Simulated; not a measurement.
A starting guess for BeS:

```xyz
2
Lattice="0.0000 2.1856 2.1856 2.1856 0.0000 2.1856 2.1856 2.1856 0.0000" Properties=species:S:1:pos:R:3 pbc="T T T"
S      0.0000     0.0000     0.0000
Be     2.1856     2.1856     2.1856
```

Q: What pressure does DFT-r²SCAN with PAW potentials find here?

A: 27.0 GPa.

Q: Cell and atoms are relaxed under the start's symmetry. What changes?

A: The volume grows by 19.2 % and the energy changes by -147 meV/atom; space group Fm-3m. Structure at the end of this relaxation, on a 9×9×9 k-mesh:
```xyz
2
Lattice="0.0000 2.3171 2.3171 2.3171 0.0000 2.3171 2.3171 2.3171 0.0000" Properties=species:S:1:pos:R:3 pbc="T T T"
S      0.0000     0.0000     0.0000
Be     2.3171     2.3171     2.3171
```

The cell is a constructed one: a structure type filled with these elements; neither database checked (COD, Materials Project) lists it. COD files the formula under space group No. 216, so this cell is another polymorph or a model. Whether it is the stable phase at ambient conditions was not checked. Symmetry was held in the r²SCAN relaxation; whether a distortion lowers the energy is not shown.

Potentials: the later of the program's two PAW sets.
